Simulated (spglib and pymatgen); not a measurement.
The cell below is in an arbitrary setting: basis, origin, orientation and order of atoms are not standard.

```
CELL_PARAMETERS angstrom
      1.92086     3.32703     0.00000
     -5.76258     3.32703     0.00000
     -5.76258     3.32703     6.33293
ATOMIC_POSITIONS crystal
  Ga 0.57298 0.39786 0.78673
  Ga 0.57298 0.56453 0.28673
  Ga 0.07298 0.06453 0.28673
  Ga 0.07298 0.89786 0.78673
  P  0.07298 0.52396 0.16063
  P  0.07298 0.69063 0.66063
  P  0.57298 0.02396 0.16063
  P  0.57298 0.19063 0.66063
```

Q: Reduce this cell to its standard setting and name the space group.

A: Hexagonal, point group 6mm, Pearson symbol hP4, wurtzite structure; the primitive cell holds 4 atoms. Sites, in one of the equivalent choices of origin:

Space group P6₃mc (No. 186); a = b = 3.842 Å, c = 6.333 Å, α = β = 90.00°, γ = 120.00°

```tsv
atom	site	symmetry	x	y	z
Ga	2b	3m.	0.3333	0.6667	0.0000
P	2b	3m.	0.3333	0.6667	0.3740
```

Coordinates from mp-8882 of the Materials Project (computed, not measured). Worked out with spglib and pymatgen to 0.01 Å.
